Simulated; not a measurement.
The relaxed structure here is a generated cell of WC: the first start was made by placing the elements on the sites of a structure type, and the end was not matched to a known phase here, so it may be hypothetical. Known forms of WC include space group No. 187.

The end point of a relaxation of WC. Space group P4/nmm (No. 129). Computed with PBEsol (plane waves to 420 eV, PAW, scalar-relativistic).

Space group P4/nmm, origin choice 1 (No. 129); a = 3.042 Å, b = 3.042 Å, c = 4.441 Å, α = 90.00°, β = 90.00°, γ = 90.00°

```csv
atom,site,symmetry,x,y,z
C,2c,4mm,0.0000,0.5000,0.2250
W,2c,4mm,0.5000,0.0000,0.2785
```

- Volume per atom = 10.27 Å³
- Band gap = no gap (metallic)
- Density of states at the Fermi level = about 0.45 states/eV/atom (0.05 eV Fermi–Dirac broadening, 15×15×11 k-mesh)
- Shortest distances = C–W 2.16 Å; W–W 2.91 Å; C–C 2.94 Å
- k-mesh = 15×15×11

Band energies at high-symmetry points (eV from the Fermi level; labels of this space group; no spin-orbit coupling), from −5 eV up to 3.3 eV:

```tsv
point	energies
Γ	-2.88 -2.88 -2.80 -1.71 -1.71 -1.02 -1.02 -0.86 -0.69 -0.42 1.23 3.09 3.09
X	-0.15 -0.15 1.51 1.51 2.03 2.03
M	-4.89 -4.89 -2.66 -2.66 -2.49 -2.49 1.32 1.32 2.75 2.75 3.16 3.16
Z	-3.98 -3.52 -3.52 -2.38 -2.38 -0.27 0.67 0.70 0.70
R	1.28 1.28 1.30 1.30 2.02 2.02
A	-1.27 -1.27 2.65 2.65 2.76 2.76
```

No spin polarisation in the result.

The run could not lose the symmetry of its start, so the end can be a saddle point.

It was reached from a disturbed copy of a Fm-3m (No. 225) cell (rock salt type), against which it lies -0.02 eV/atom.
